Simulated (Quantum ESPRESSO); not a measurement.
Field gradients of RbBH4 from PBE PAW (JTH datasets; density from pw.x of a modified build of Quantum ESPRESSO, gradients reconstructed from it by a script). The input of pw.x:

```
&CONTROL
  calculation = 'scf'
  prefix = 'x'
  pseudo_dir = './pseudo'
  outdir = './out'
  tprnfor = .true.
/
&SYSTEM
  ibrav = 0
  nat = 6
  ntyp = 3
  ecutwfc = 60
  ecutrho = 240
  occupations = 'fixed'
  nbnd = 12
/
&ELECTRONS
  conv_thr = 1e-11
/
ATOMIC_SPECIES
Rb 85.468 Rb.GGA_PBE-JTH.UPF
B 10.810 B.GGA_PBE-JTH.UPF
H 1.008 H.GGA_PBE-JTH.UPF
CELL_PARAMETERS angstrom
    0.000000000000     3.453240000000     3.453240000000
    3.453240000000     0.000000000000     3.453240000000
    3.453240000000     3.453240000000     0.000000000000
ATOMIC_POSITIONS crystal
Rb     0.000000000000     0.000000000000     0.000000000000
B      0.500000000000     0.500000000000     0.500000000000
H      0.605763817690     0.605763817690     0.605763817690
H      0.182708546930     0.605763817690     0.605763817690
H      0.605763817690     0.605763817690     0.182708546930
H      0.605763817690     0.182708546930     0.605763817690
K_POINTS automatic
6 6 6 0 0 0
```
The cell was made here from a computed Materials Project entry: H3 and its equivalents moved by 0.04 Å along (0.58, 0.58, 0.58), space group kept. The parent is RbBH4 in F-43m; whether this form has been observed was not checked. Stability against distortions was not tested.

Vzz is the sum of three terms, each taken along its main axis: the smooth valence density, the ions (nucleus and frozen core) with the augmentation charges of all other spheres, and the all-electron minus smooth density in the atom's own sphere. The split hangs on the datasets.  Cores are frozen. Against all-electron runs on small test molecules, this scheme's |Vzz| missed by −3 to +1 % on H.

```json
[
 {"site": "H (atoms 3, 4, 5, 6)", "smooth valence density": "-0.244", "ions and other spheres": "0.393", "own sphere": "(withheld)", "Vzz (a.u.)": "(withheld)"}
]
```

Task: Some entries are withheld; supply them.

Result: 
- H (atoms 3, 4, 5, 6), own sphere: -0.001
- H (atoms 3, 4, 5, 6), Vzz (a.u.): 0.148
